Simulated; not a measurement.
With DFT-PBEsol with PAW potentials, MgSe in the zinc blende structure (F-43m) relaxes to a = 5.937 Å. Se has 4 nearest neighbours from 2.57 Å (tetrahedral); Mg has 4 nearest neighbours from 2.57 Å (tetrahedral). Against the elements it lies at -1.21 eV/atom, with no fitted shifts.

The Kohn–Sham gap is 2.52 eV (direct). The valence maximum lies at Γ and the conduction minimum at Γ. The screened hybrid HSE06 puts the gap at 3.64 eV. Electrons at the band edge weigh 0.18 mₑ (isotropic).

The bulk modulus is 47.5 GPa.

A made-up cell: these elements were put on the sites of a structure type; the Crystallography Open Database copy checked does not list it. COD files the formula under space group No. 225. Whether it is the stable phase at ambient conditions was not checked. Symmetry was held in the PBEsol relaxation; whether a distortion lowers the energy is not shown. The references are the lowest solids computed at this level, not always the standard phases. Spin–orbit coupling is left out wherever it is not named.

Potentials: the later of the program's two PAW sets.
